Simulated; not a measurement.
Starting cell, TaS₂ (CdI2 type):

```
CELL_PARAMETERS angstrom
      3.32882     0.00000     0.00000
     -1.66441     2.88285     0.00000
      0.00000     0.00000     5.78549
ATOMIC_POSITIONS crystal
  Ta 0.00000 0.00000 0.00000
  S  0.33333 0.66667 0.26700
  S  0.66667 0.33333 0.73300
```

Scan: atom 3 (S, nearest neighbour Ta at 2.466 Å; its periodic images, 3.3 Å or more away, move with it) is displaced along Cartesian [111], direction (0.577, 0.577, 0.577) in Cartesian axes, by s. The other atoms stay.

Method: PBE-D3(BJ) (plane waves to 420 eV, PAW, scalar-relativistic). k mesh 13×13×7 (Γ-centred), Fermi-Dirac smearing 0.05 eV. E stands for the smeared free energy. With partly filled bands, energies and forces of such displacements shift with the k mesh and the smearing. Spin-orbit coupling is left out, though Ta is heavy. TaS2 is run without spin polarisation. TaS2 was relaxed with its symmetry unable to fall. ΔE is measured from the undisplaced structure.

The scan covers s from -0.250 to 0.250 Å in 11 points.

Question: Is the energy the same for displacements of ±0.250 Å, and if not, which side lies higher?

Answer: Not even: the positive side lies higher at ±0.250 Å. With its periodic images moving along, the atom's site symmetry in this cell is 3m..

Question: What force acts on the atom along the line at s = -0.250 Å?

Answer: 1.66 eV/Å.

Question: What is the energy change at s = 0.250 Å?

Answer: 338 meV/cell.

Question: What is the force constant k = d²E/ds² of this move at s = 0?

Answer: 9.09 eV/Å².

(A displaced cell: forces are minus the slopes of the energy, force constants its curvatures, and phonons follow from these.)
